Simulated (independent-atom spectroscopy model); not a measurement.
SmAl₈Cr₄: X-ray fluorescence

Material: SmAl₈Cr₄, density 4.637 g/cm³ (from a DFT-relaxed cell). Calculated with the Sherman equation for a thick sample under monochromatic light: primary fluorescence only, ideal detector. Only a fixed set of main lines is modelled (Kα, Kβ; from Sc Lℓ, Lη, Lα, Lβ1-4,6,15, Lγ1-3; from Gd Mα and Mβ, which are rough), and Siegbahn partners within 80 eV are merged at their weighted mean. Lines under 1 keV or 0.3 % are left out.

Conditions: 20.216 keV photons, incidence 30°, take-off 60° from the surface.

```
energy (keV)  assignment  relative intensity  depth (μm)
       4.993       Sm Lℓ                 1.0         8.0
       5.412    Cr Kα1,2               100.0         9.6
       5.589       Sm Lη                0.51          10
       5.633    Sm Lα1,2                32.8          11
       5.947    Cr Kβ1,3                15.8          12
       6.196      Sm Lβ4                 2.3         6.1
       6.206      Sm Lβ1                11.5         6.1
       6.317      Sm Lβ3                 3.5         6.2
       6.587   Sm Lβ2,15                 3.5         6.7
       7.183      Sm Lγ1                 2.1         6.5
       7.482    Sm Lγ2,3                 1.5         6.5
```

The depth is the 1/e sampling depth of each line in this geometry.

No peak is listed for Al: its lines are not excited, lie outside the range or fall under the cut.
